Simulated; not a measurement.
Here is the system:

SrTiO2F:
```
CELL_PARAMETERS angstrom
      3.96589     0.00000     0.00000
      0.00000     3.96589     0.00000
      0.00000     0.00000     8.07517
ATOMIC_POSITIONS crystal
  Sr 0.00000 0.00000 0.75000
  Ti 0.50000 0.50000 0.00000
  O  0.50000 0.00000 0.00000
  O  0.00000 0.50000 0.00000
  F  0.50000 0.50000 0.75000
  Sr 0.00000 0.00000 0.25000
  Ti 0.50000 0.50000 0.50000
  O  0.50000 0.00000 0.50000
  O  0.00000 0.50000 0.50000
  F  0.50000 0.50000 0.25000
```
The run is spin-polarised.

This is the r²SCAN-relaxed structure.

Task: All from r²SCAN in a plane-wave PAW code, unless another level is named. Estimate the magnetic order.

Result: antiferromagnetic.

Task: Give the Bader charges.

Result: Sr +1.65, Ti +2.01, O -1.40, F -0.85 e.

Space group P4/mmm. The start of the workflow was typed in or built on a structure type; neither database checked (COD, Materials Project) lists it. Its standing as an ambient phase is unchecked. The cell was relaxed with r²SCAN under the symmetry of its start, as lowered by the spin order; whether a distortion lowers the energy is not shown. Magnetic state: antiferromagnetic, chosen from 3 collinear starts compared on coarse meshes (ties went to the first, and starts can fall back to one state), not a proven ground state. Other orbital occupations within this spin state were not tried. No Hubbard U is applied.

Potentials: the earlier of the program's two PAW sets. The files were generated under PBE; for other functionals the program regenerates the frozen cores, and for LDA and PBEsol the local potential too.
